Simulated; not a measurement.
**How far is this Ir4W from the hull?**

All numbers below come from DFT PBE, scalar-relativistic, plane waves, PAW. Settings: cutoff 420 eV, Γ-centred meshes spaced at most about 0.3 Å⁻¹, and about 0.25 Å⁻¹ or finer for metals (2π included), Gaussian smearing. No spin polarisation.

The zero of energy is the elements' standard structures at the same level; no fitted shifts are applied.

Temperature and zero-point effects are left out. Spin–orbit coupling, which can matter for Ir and W, is left out.

The competitors are the elements and 2 reference phases of this chemical system (from databases or known types: Ir3W, IrW), relaxed at the same level; other known phases may be missing.

The candidate was reached from: random cell.

```
CELL_PARAMETERS angstrom
0.00000 4.43345 4.47341
2.32350 0.00000 4.47341
2.32350 4.43345 0.00000
ATOMIC_POSITIONS crystal
Ir 0.74200 0.74200 0.25800
Ir 0.34907 0.73803 0.26197
Ir 0.73803 0.34907 0.65093
Ir 0.04663 0.04663 0.95337
W 0.35445 0.35445 0.64555
```

Question: Where does it stand against these competitors?

Answer: Not stable. Its formation energy is 0.500 eV/atom. The lowest competing mixture at this composition is this:

| phase | space group | source | share of atoms | ΔE_f (eV/atom) |
| --- | --- | --- | --- | --- |
| Ir | - | element | 0.2000 | 0.000 |
| Ir3W | P6_3/mmc (No. 194) | Materials Project | 0.8000 | -0.351 |

The mixture lies at -0.281 eV/atom, and the candidate lies 0.78 eV/atom above it. The candidate matches no cell in the subsets of the Crystallography Open Database and the Materials Project at hand. A phase this far over the hull is unlikely to be made.
